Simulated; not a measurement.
Ga2O3 (space group Cmcm)

```xyz
10
Lattice="1.3944 -4.6375 0.0000 1.3944 4.6375 0.0000 0.0000 0.0000 7.1494" Properties=species:S:1:pos:R:3 pbc="T T T"
Ga     1.3944     2.3338     1.7874
Ga     1.3944    -2.3338     5.3621
Ga     0.0000     0.0000     3.5747
Ga     0.0000     0.0000     0.0000
O      1.3944     1.2815     6.6188
O      1.3944    -1.2815     0.5306
O      1.3944    -1.2815     3.0441
O      1.3944     1.2815     4.1053
O      1.3944     3.6608     5.3621
O      1.3944    -3.6608     1.7874
```

The slice is a (010) plane (indices of the conventional cell) through the point (0.105, 0.895, 0.750) (fractional), spanned by u = [110] and v = [001] in vectors of this cell: u (2.79 Å) and v (7.15 Å, at 90° to u). It covers one period; positions are fractions (u, v).

Level of theory: PBEsol (plane waves to 420 eV, PAW, scalar-relativistic). k mesh 12×12×5. Near the nuclei the fields are pseudised (PAW); where an atom keeps semicore shells as valence, they peak there. Ga2O3 was relaxed with its symmetry unable to fall. This structure of Ga2O3 comes from the Materials Project and wasn't matched to a measured cell, so whether it has been observed is unchecked; the measured ambient cells at hand have space group No. 12 or 33 or 167.

Task: Sketch the electron localisation function (ELF) on this plane as a map.

Result: 
```tsv
v \ u	0.00	0.12	0.25	0.38	0.50	0.62	0.75	0.88
0.90	0.80	0.74	0.43	0.10	0.05	0.10	0.43	0.74
0.80	0.12	0.11	0.18	0.42	0.56	0.42	0.18	0.11
0.70	0.13	0.23	0.71	0.78	x	0.78	0.71	0.23
0.60	0.11	0.23	0.62	0.80	0.83	0.80	0.62	0.23
0.50	0.07	0.08	0.07	0.06	0.05	0.06	0.07	0.08
0.40	0.11	0.23	0.62	0.80	0.83	0.80	0.62	0.23
0.30	0.13	0.23	0.71	0.78	x	0.78	0.71	0.23
0.20	0.12	0.11	0.18	0.42	0.56	0.42	0.18	0.11
0.10	0.80	0.74	0.43	0.10	0.05	0.10	0.43	0.74
0.00	x	x	0.80	0.37	0.08	0.37	0.80	x
```

Values: electron localisation function (ELF). Points within 0.4 Å of a nucleus are blanked (x), as the pseudised field means little there.
